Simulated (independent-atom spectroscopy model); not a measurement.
Ba₂CeTaO₆: ion backscattering

Material: Ba₂CeTaO₆, density 7.064 g/cm³ (from a DFT-relaxed cell). Calculated for a thin film: kinematic factor at the mean atomic weight, Rutherford cross section in the laboratory frame with L'Ecuyer screening, area = atoms × cross section. Energy loss, isotope splitting and nuclear resonances are left out, resolution is ideal, and atoms about as light as the ion give no peak.

Input settings:

```yaml
task: "rbs"
elements: ["Ba", "Ce", "Ta", "O"]
counts: [2, 1, 1, 6]
density: 7.064   # g/cm^3
ion: "He"
ion_energy: 2.3   # MeV
scattering_angle: 120   # deg
```

Conditions: 2.3 MeV ⁴He ions, scattering angle 120°.

| energy (keV) | assignment | relative intensity | kinematic factor | cross section (b/sr) |
| --- | --- | --- | --- | --- |
| 1066 | O | 5.7 | 0.4635 | 0.104 |
| 2107 | Ba | 100.0 | 0.9162 | 5.41 |
| 2111 | Ce | 53.6 | 0.9178 | 5.80 |
| 2152 | Ta | 84.7 | 0.9358 | 9.16 |
